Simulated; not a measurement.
Ti3N2S2:
```
CELL_PARAMETERS angstrom
      3.13242     0.00000     0.00000
     -1.56621     2.71275     0.00000
      0.00000     0.00000    42.00000
ATOMIC_POSITIONS crystal
  S  0.00000 0.00000 0.40676
  Ti 0.33333 0.66667 0.44422
  N  0.66667 0.33333 0.47109
  Ti 0.00000 0.00000 0.50000
  N  0.33333 0.66667 0.52891
  Ti 0.66667 0.33333 0.55578
  S  0.00000 0.00000 0.59324
```
Free-standing layer in the xy plane with vacuum along z and no interaction between images.

Relaxed with PBE.

**Question.** All from DFT-PBE with PAW potentials, unless another level is named. Give the electronic character.

**Answer.** metallic.

**Question.** Predict the work function.

**Answer.** 5.66 eV.

Space group P-3m1 (M3X2T2 MXene-type). The layer was typed in or built on a layer type; whether it exists free-standing was not checked. The cell was relaxed with PBE under the symmetry of its start; its stability against distortions is not shown here. No spin polarisation was allowed.

Potentials: the later of the program's two PAW sets.
